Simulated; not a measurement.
GaP:
Space group P6₃mc (No. 186); a = 3.842 Å, b = 3.842 Å, c = 6.337 Å, α = 90.00°, β = 90.00°, γ = 120.00°

```json
[
 {"atom": "Ga", "site": "2b", "symmetry": "3m.", "x": "0.3333", "y": "0.6667", "z": "0.0001"},
 {"atom": "P", "site": "2b", "symmetry": "3m.", "x": "0.3333", "y": "0.6667", "z": "0.3739"}
]
```

Relaxed at zero pressure with r²SCAN in a plane-wave PAW code.

**Question.** The volume is raised by 6 % and shape and atoms relax at that volume. What pressure results, and how do the axes share the change?

**Answer.** -4.5 GPa; a 2.0 %, b 2.0 %, c 1.9 %; the energy rises by 18 meV/atom.

**Question.** The gap sampled on the k-mesh is 1.74 eV before. And after?

**Answer.** 1.57 eV.

**Question.** Give the new structure.

**Answer.** 
Space group P6₃mc (No. 186); a = b = 3.9186 Å, c = 6.4573 Å, α = β = 90.00°, γ = 120.00°

```tsv
atom	site	symmetry	x	y	z
Ga	2b	3m.	0.6667	0.3333	0.4999
P	2b	3m.	0.3333	0.6667	0.3741
```

The phase is kept; no other phase was compared at this pressure.

Space group P6_3mc (wurtzite). The first step of the workflow began from a Materials Project structure, measured or hypothetical; the Crystallography Open Database copy checked does not list it. It is not the phase usual at ambient conditions (space group No. 216). Symmetry was held in the r²SCAN relaxation; its stability against distortions is not shown here. Spin–orbit coupling is left out wherever it is not named.

Potentials: the later of the program's two PAW sets.
